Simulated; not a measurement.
**Computed properties of GaIr$_{3}$C**

GaIr$_{3}$C:
```cif
data_CGaIr3
_chemical_formula_sum 'Ga1 Ir3 C1'
_space_group_name_H-M_alt 'Pm-3m'
_space_group_IT_number 221
_space_group_name_Hall '-P 4 2 3'
_cell_length_a 4.06180
_cell_length_b 4.06180
_cell_length_c 4.06180
_cell_angle_alpha 90.000
_cell_angle_beta 90.000
_cell_angle_gamma 90.000
loop_
_atom_site_label
_atom_site_type_symbol
_atom_site_symmetry_multiplicity
_atom_site_Wyckoff_symbol
_atom_site_fract_x
_atom_site_fract_y
_atom_site_fract_z
_atom_site_occupancy
Ga1 Ga 1 a 0.00000 0.00000 0.00000 1
Ir1 Ir 3 c 0.00000 0.50000 0.50000 1
C1 C 1 b 0.50000 0.50000 0.50000 1
```

Space group Pm-3m (No. 221), anti-perovskite; conventional cell a = b = c = 4.0618 Å, α = β = γ = 90.00°.

Method: r²SCAN (plane waves, PAW). The cell and atoms are relaxed at this level. Other levels are named where they apply.

Cell and energy:

| Quantity | Result |
|---|---|
| Volume per atom | 13.40 Å³ |
| Density | 16.31 g/cm³ |
| Formation energy from the elements (no fitted shifts) | 0.37 eV/atom |

Electronic structure:

| Quantity | Value |
|---|---|
| Electronic character | metallic (no gap) |
| Density of states at the Fermi level | 0.63 states/eV per atom (mean over ±0.08 eV) |
| Gap with spin–orbit coupling | none (metallic) |

Mechanics:

| Property | Result |
|---|---|
| Bulk modulus (Birch–Murnaghan fit) | 275 GPa |
| Pressure derivative B′ | 4.8 |
| Elastic constants (relaxed ions, GPa) | C11 = 378, C12 = 225, C44 = 26.7 |
| Mechanical stability | stable (all eigenvalues of C positive) |
| Hill bulk and shear moduli | 276 and 41.3 GPa |
| Young's modulus | 118 GPa |
| Poisson's ratio | 0.43 |
| Debye temperature from the elastic constants | 227 K |

The start of the workflow was typed in or built on a structure type; neither database checked (COD, Materials Project) lists it. Its standing as an ambient phase is unchecked. The r²SCAN relaxation kept the symmetry of its start; whether a distortion lowers the energy is not shown. The run is not spin-polarised. Its formation energy is positive at this level, so the cell may be metastable or incomplete. As this level gives no gap, shear constants depend on the k-mesh and smearing (Fermi–Dirac, 0.1 eV here). The references are the lowest solids computed at this level, not always the standard phases. Spin–orbit coupling is left out wherever it is not named.

Potentials: the earlier of the program's two PAW sets. The files were generated under PBE; for other functionals the program regenerates the frozen cores, and for LDA and PBEsol the local potential too.
